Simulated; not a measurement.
An input (plane waves, PAW) for ThH (rocksalt structure) that has something wrong with it:

```yaml
crystal:
  lattice:
    - [0.0, 2.5935133115, 2.5935133115]
    - [2.5935133115, 0.0, 2.5935133115]
    - [2.5935133115, 2.5935133115, 0.0]
  atoms:
    - { symbol: Th, position: [0.5, 0.5, 0.5] }
    - { symbol: H, position: [0.0, 0.0, 0.0] }
basis:
  ecutwfc: 500
  ecutrho_ratio: 4
kpoints:
  mp_grid: { grid: [0, 12, 12] }
hamiltonian:
  xc: r2scan
scf:
  occupations: { method: gaussian, width: 0.05 }
  max_iter: 60
output:
  forces: true
  stress: true
```

Launched as:
```sh
dft run input.yaml --threads 2 --pin off --max-ram 3072MiB --backend cpu --events-out ev --progress --plain --runs-dir out
```

What is wrong with it?

A k-mesh with a zero. Against the sound input: kpoints.mp_grid.grid: [12, 12, 12] → [0, 12, 12] (the cap on iterations is only a precaution).

What the program printed:

```
Error: invalid value for `kpoints.mp_grid.grid`: each dimension must be in 1..=255
```

The input was refused before any iteration. Cost: 0.16 s on 2 threads of Arm Neoverse V2, with other jobs on the host, peak memory 0.085 GiB. The run before the change (r²SCAN, 500 eV, 12×12×12 mesh) gave:

```tsv
run	P (GPa)	gap on the mesh (eV)	cell moment (μB)	largest force component (eV/Å)
sound	0.0	metal	–	0.000
```

This is a trial structure made by placing the elements on a prototype's sites, so it needn't be the stable form.

Of that run: The cell is a metal with an odd number of electrons, and spin polarisation wasn't tried.
